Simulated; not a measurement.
## 17O NMR of the central transition in ReH12N3Cl4O3

Cell: a Materials Project structure (computed, not necessarily an observed phase), taken as it stands.

```
Re H N Cl O
1.0
     4.66545   -8.08095    0.00000
     4.66545    8.08095    0.00000
     0.00000    0.00000    7.88253
Re H N Cl O
2 24 6 8 6
Direct
  0.66692 0.33308 0.99995
  0.33308 0.66692 0.49995
  0.21474 0.10732 0.52434
  0.89274 0.10726 0.52433
  0.89268 0.78526 0.52434
  0.78526 0.89268 0.02434
  0.10726 0.89274 0.02433
  0.10732 0.21474 0.02434
  0.41977 0.20981 0.56134
  0.79025 0.20975 0.56133
  0.79019 0.58023 0.56134
  0.58023 0.79019 0.06134
  0.20975 0.79025 0.06133
  0.20981 0.41977 0.06134
  0.34667 0.26365 0.39184
  0.73645 0.08284 0.39182
  0.91726 0.65348 0.39185
  0.73635 0.65333 0.39184
  0.91716 0.26355 0.39182
  0.34652 0.08274 0.39185
  0.65333 0.73635 0.89184
  0.26355 0.91716 0.89182
  0.08274 0.34652 0.89185
  0.26365 0.34667 0.89184
  0.08284 0.73645 0.89182
  0.65348 0.91726 0.89185
  0.33205 0.16597 0.46591
  0.83411 0.16589 0.46594
  0.83403 0.66795 0.46591
  0.66795 0.83403 0.96591
  0.16589 0.83411 0.96594
  0.16597 0.33205 0.96591
  0.54961 0.45039 0.77850
  0.54963 0.09899 0.77850
  0.90101 0.45037 0.77850
  0.45039 0.54961 0.27850
  0.45037 0.90101 0.27849
  0.09899 0.54963 0.27849
  0.00006 0.99994 0.18019
  0.99994 0.00006 0.68019
  0.47128 0.23547 0.09248
  0.76445 0.23555 0.09242
  0.76453 0.52872 0.09248
  0.52872 0.76453 0.59249
  0.23555 0.76445 0.59242
  0.23547 0.47128 0.59249
```

Sites (sets of like atoms) are named by element and the number of their first atom in this list.

All values are calculated (DFT, r2SCAN, plane waves and PAW, scalar-relativistic, 500 eV cutoff, Γ-centred 3×3×3 k-points, Fermi–Dirac smearing 0.02 eV), not measured.

17O has I = 5/2 and Q = -25.58 mb (Pyykkö 2018); at 16.4 T its Larmor frequency is ν₀ = 94.7 MHz. Only the quadrupole interaction is simulated: positions count from each site's isotropic chemical shift, and J coupling is left out, as are shift anisotropy and dipolar coupling, which fast spinning averages.

Q: Simulate the second-order pattern (fast magic-angle spinning, Gaussian broadening 0.01 kHz) of site O41 (1 Re at 1.74 Å).

A: The calculation gives C_Q = 1.66 MHz and η = 0.84, so ν_Q = 0.248 MHz and the centre of gravity lies at -2.26 ppm (-0.214 kHz).

```csv
offset (kHz),height
-0.5082,0
-0.4850,4
-0.4618,9
-0.4386,18
-0.4155,20
-0.3923,21
-0.3691,23
-0.3459,25
-0.3227,27
-0.2995,31
-0.2763,45
-0.2531,100
-0.2300,90
-0.2068,92
-0.1836,64
-0.1604,53
-0.1372,45
-0.1140,41
-0.0908,37
-0.0676,34
-0.0444,32
-0.0213,30
0.0019,10
0.0251,0
```

The largest force is 1.7 eV/Å, so the atoms aren't at the calculated equilibrium and relaxing them would move these values. Without spin–orbit coupling the gradients at and beside Re can be off by some per cent, at some sites by more.

The run took 3.5 min of wall time (3.5 min of CPU time) and 2.2 GiB at its peak, on 1 thread of Arm Neoverse V2 (aarch64; 8 cores open to the job, memory cap 2.5 GiB, no GPU), a shared host with a load of 0.5 a core.
